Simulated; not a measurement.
**Barrier materials for tunnel junctions**

For a tunnel junction or a leaky gate film, the slowest evanescent state at the electrodes' Fermi level sets the resistance.

sapphire serves as the reference. The Fermi level is put at mid-gap. Of the planes computed for each crystal, the one with the slowest decay is listed. Wanted: the thickness for 8 decades of attenuation, and how many decades a 1.5 nm film gains over the reference.

**Data**

Levels of theory: plane, in the cell as filed, gap, decay constant k, slowest state: r²SCAN, complex band structure, on cells taken as filed or relaxed beforehand.

Definitions used: decades per nm = 2k × 10 Å/ln 10 = 8.686 k; thickness = 8/(decades per nm); extra decades of a 1.5 nm film = 1.5 × (row − reference).

```tsv
crystal	plane, in the cell as filed	gap on the mesh (eV)	k at mid-gap (1/Å)	planes computed	slowest state	decades per nm	thickness (nm)	decades beyond the reference
InP (zinc blende)	(111)	1.04	0.067	3	at Γ	0.582	13.75	−4.2
In2O3 (corundum)	(101)	1.77	0.169	2	at Γ	1.468	5.45	−2.9
ZnS (P6₃mc, hP20)	(001)	2.72	0.174	1	at Γ	1.511	5.29	−2.8
SnO2 (rutile)	(001)	1.72	0.182	4	at Γ	1.581	5.06	−2.7
α-Ga2O3	(001)	3.50	0.244	2	at Γ	2.119	3.78	−1.9
ZrO2 (P4₂/nmc)	(110)	4.61	0.340	4	at Γ	2.953	2.71	−0.7
SrO (rock salt)	(111)	3.80	0.353	1	at Γ	3.066	2.61	−0.5
TiO2 (C2/m, mS24)	(001)	3.11	0.382	1	at Γ	3.318	2.41	−0.1
sapphire (α-Al2O3), reference	(001)	6.77	0.391	2	at Γ	3.396	2.36	0.0
monoclinic HfO2	(110)	4.64	0.416	1	at Γ	3.613	2.21	0.3
SiO2 (P6₄22, hP9)	(001)	6.30	0.533	1	at Γ	4.630	1.73	1.9
```

Not checked to be the ambient phase: ZnS (P6₃mc, hP20). No claim is made that these are known or stable phases: In2O3 (corundum); TiO2 (C2/m, mS24). Over 15 meV/atom above the lowest phase of their formula at hand: α-Ga2O3 (18 meV/atom, r²SCAN), ZrO2 (27 meV/atom, r²SCAN). Known as high-temperature phases, here as static cells: ZrO2 (tetragonal), SiO2 (P6₄22, hP9; β-quartz). Cells under pressure at the level used (negative: too large): TiO2 (C2/m, mS24) −6 GPa, sapphire −7 GPa, monoclinic HfO2 4 GPa. Spin–orbit coupling is left out unless named; it moves the gap of InP, In2O3 (corundum), SnO2, α-Ga2O3, ZrO2, SrO, monoclinic HfO2 by under 0.05 eV.

**Worked example**

For ZrO2, step by step:

- decades per nm: 8.686 × 0.340 = 2.953
- thickness: 8/2.953 = 2.71 nm
- decades beyond the reference: 1.5 × (2.953 − 3.396) = −0.7

**Result**

Ranking by decades per nm, highest first: SiO2 (P6₄22, hP9) (4.630 ± 0.28), monoclinic HfO2 (3.613 ± 0.22) ≈ sapphire (3.396 ± 0.20) ≈ TiO2 (C2/m, mS24) (3.318 ± 0.20) ≈ SrO (3.066 ± 0.18) ≈ ZrO2 (2.953 ± 0.18), α-Ga2O3 (2.119 ± 0.13), SnO2 (1.581 ± 0.095) ≈ ZnS (P6₃mc, hP20) (1.511 ± 0.091) ≈ In2O3 (corundum) (1.468 ± 0.088), InP (0.582 ± 0.035). The ± follows from allowances picked for this note (decay constant k 6 %), carried to first order and added in quadrature; ≈ joins neighbours closer than their two ± added in quadrature. At the edge of that rule, so that a last digit could turn the call: TiO2 (C2/m, mS24) and SrO. On this figure 1 of 10 candidates do clearly better than the reference.

Decay constant k rises with gap in these rows (rank correlation 0.88 over 11 rows). The usual reason: in a two-band picture k at mid-gap grows as the square root of gap times mass.

**Caveats**

The gaps are the functional's own, as a rule smaller than measured ones, and k shrinks with them; planes not computed could decay more slowly; interface matching and symmetry filtering by the electrodes are not included. Where several phases of a formula are at hand, those over 0.1 eV/atom above the lowest were not drawn (by r²SCAN where it compared them, else by the largest value; a layered or molecular lowest phase counts only with a dispersion term); other phases could lie lower still. Crystals of Pb, Bi, Tl or Hg, those whose gap spin–orbit coupling moves by over 0.3 eV, and those of Te, I or Sb with no such test at hand were not drawn. Each row is the phase named, which need not be the stable one under ambient conditions. The rows are a sample and no shortlist: familiar crystals first, some related and some not, whatever their agreement with measurement; tables with many equal figures were not kept. Limits of the draw: gap over 1 eV, no layered crystals, primitive or conventional cells alone; no unfamiliar magnets, and cubic perovskites only if shown or known to be stable. As a rule kept out of such tables: 4f compounds, open-shell compounds run without a Hubbard term, cells found unstable in the tests at hand, cells close to a higher symmetry, and runs set to a pressure or over 12 % in volume from the crystal's fullest run.
